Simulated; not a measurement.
CoPtO$_{2}$:
```yaml
crystal:
  lattice:
    - [1.40445, 0.81086, 5.90416]
    - [-1.40445, 0.81086, 5.90416]
    - [0.00000, -1.62172, 5.90416]
  atoms:
    - { symbol: Co, position: [0.50000, 0.50000, 0.50000] }
    - { symbol: Pt, position: [0.00000, 0.00000, 0.00000] }
    - { symbol: O, position: [0.11223, 0.11223, 0.11223] }
    - { symbol: O, position: [0.88777, 0.88777, 0.88777] }
```

Relaxed with PBEsol. Special points in fractions of this cell's reciprocal vectors: Γ (0.000, 0.000, 0.000); T (0.500, 0.500, 0.500); H2 (0.821, 0.179, 0.500); H0 (0.500, -0.179, 0.179); L (0.500, 0.000, 0.000); S0 (0.340, -0.340, 0.000); S2 (0.660, 0.000, 0.340); F (0.500, 0.000, 0.500).

### Question
List the band energies nearest the Fermi level at these points for plane-wave PAW PBEsol with spin–orbit coupling.

### Answer
In eV from the Fermi level; about four levels below and three above (degenerate sets whole), none deeper than 8.9 eV; points with the same levels are listed once.

| k | below | above |
|---|---|---|
| Γ | -1.54 -1.54 -1.51 -1.51 | 1.74 1.74 1.82 1.82 |
| T | -0.94 -0.94 -0.60 -0.60 | 1.32 1.32 1.36 1.36 |
| H2 | -1.39 -1.39 -1.02 -1.02 | 0.40 0.40 0.97 0.97 |
| L | -1.04 -1.04 -0.15 -0.15 | 0.92 0.92 1.22 1.22 |
| S0 | -1.40 -1.40 -1.00 -1.00 | 0.37 0.37 0.99 0.99 |
| F | -1.08 -1.08 -0.19 -0.19 | 0.14 0.14 1.65 1.65 |

Space group R-3m. Symmetry was held in the PBEsol relaxation; of distortions, only those at the zone centre were tested. No spin polarisation was allowed. No Hubbard U is applied. This is the delafossite structure, with low-spin Co³⁺; the compound is a metal in experiment too.

Potentials: the later of the program's two PAW sets.
